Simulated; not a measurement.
AlAg:
Space group Fm-3m (No. 225); a = b = c = 5.3197 Å, α = β = γ = 90.00°

| atom | site | symmetry | x | y | z |
|---|---|---|---|---|---|
| Ag | 4a | m-3m | 0.0000 | 0.0000 | 0.0000 |
| Al | 4b | m-3m | 0.5000 | 0.5000 | 0.5000 |
(The calculation used a cell of 2 atoms; values per cell refer to that cell.)

Relaxed with PBEsol.

**Question.** Decompose the optical modes at the zone centre into irreducible representations, and say which are infrared and Raman allowed.

**Answer.** Point group m-3m: Γ_opt = T1u. Infrared: T1u. Raman: none.

**Question.** Assign frequencies (DFPT, DFT-PBEsol with PAW potentials).

**Answer.** T1u 199 cm⁻¹.

The start of the workflow was typed in or built on a structure type; neither database checked (COD, Materials Project) lists it. Its standing as an ambient phase is unchecked. The cell was relaxed with PBEsol under the symmetry of its start. At this level the phase is mechanically unstable. The run is not spin-polarised. The volume moved by 18 % from the start of the relaxation. Its formation energy is positive at this level, so the cell may be metastable or incomplete. As this level gives no gap, phonon frequencies hold no LO–TO term and depend on the k-mesh and smearing (Fermi–Dirac, 0.1 eV here).

Potentials: the earlier of the program's two PAW sets. The files were generated under PBE; for other functionals the program regenerates the frozen cores, and for LDA and PBEsol the local potential too.
